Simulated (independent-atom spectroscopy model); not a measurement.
Simulated: specular X-ray reflectivity by Parratt recursion with Névot-Croce roughness and Henke factors; no beam divergence or background; θ is the grazing angle of incidence, not 2θ. Photon energy 17479.3 eV (λ = 0.7093 Å).

Task: A film of WS₂ lies on GaN (density 6.15 g/cm³, roughness 0.45 nm). What thickness, density and surface roughness give this curve?

| θ (°) | log₁₀ R |
| --- | --- |
| 0.09 | -0.04 |
| 0.13 | -0.08 |
| 0.17 | -0.53 |
| 0.21 | -1.34 |
| 0.25 | -1.87 |
| 0.29 | -2.13 |
| 0.33 | -2.50 |
| 0.37 | -2.88 |
| 0.41 | -3.06 |
| 0.45 | -3.25 |
| 0.49 | -3.60 |
| 0.53 | -3.89 |
| 0.57 | -3.99 |
| 0.61 | -4.18 |
| 0.65 | -4.56 |
| 0.69 | -4.83 |
| 0.73 | -4.87 |
| 0.77 | -5.07 |
| 0.81 | -5.54 |
| 0.85 | -5.80 |
| 0.89 | -5.75 |
| 0.93 | -5.97 |
| 0.97 | -6.58 |
| 1.01 | -6.84 |
| 1.05 | -6.64 |
| 1.09 | -6.88 |
| 1.13 | -7.73 |
| 1.17 | -7.95 |
| 1.21 | -7.54 |
| 1.25 | -7.77 |
| 1.29 | -8.80 |
| 1.33 | -8.87 |
| 1.37 | -8.39 |
| 1.41 | -8.60 |

Result: The curve was made with thickness 12.6 nm, density 7.06 g/cm³ and roughness 0.74 nm. In a fit the fringe spacing fixes the thickness, the fringe contrast, and the critical angle where the film's is the higher one, the density, and the decay at high angle the roughness. Three successive clear minima on this grid, from 1.01° to 1.33°, give λ/(2Δsin θ) ≈ 13 nm without a refraction correction.
